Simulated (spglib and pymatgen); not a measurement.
An unreduced description of a crystal follows.

```
VSi2
1.0
   -2.75600     2.52362     6.81622
   -0.16663     3.50522    -2.87460
   -1.20014    -0.47295    -7.66558
Si V
6 3
Direct
  0.72204   0.43100   0.60494
  0.39645   0.26046   0.61268
  0.88484   0.92713   0.43440
  0.39645   0.08218   0.27935
  0.23366   0.25272   0.78322
  0.72204   0.58605   0.93827
  0.05925   0.75659   0.94215
  0.05925   0.92326   0.27548
  0.55925   0.58992   0.10881
```

Problem. Find the space group, the conventional cell and the occupied Wyckoff positions.

Solution. Hexagonal, point group 622, Pearson symbol hP9; the primitive cell holds 9 atoms. Sites, in one of the equivalent choices of origin:

Space group P6₄22 (No. 181); a = 4.536 Å, b = 4.536 Å, c = 6.312 Å, α = 90.00°, β = 90.00°, γ = 120.00°

| atom | site | symmetry | x | y | z |
|---|---|---|---|---|---|
| V | 3c | 222 | 0.5000 | 0.0000 | 0.0000 |
| Si | 6i | ..2 | 0.1628 | 0.3256 | 0.0000 |

The structure is the DFT-relaxed one (GGA, GGA+U or r2SCAN) of Materials Project entry mp-11190. (spglib and pymatgen; tolerance 0.01 Å.)
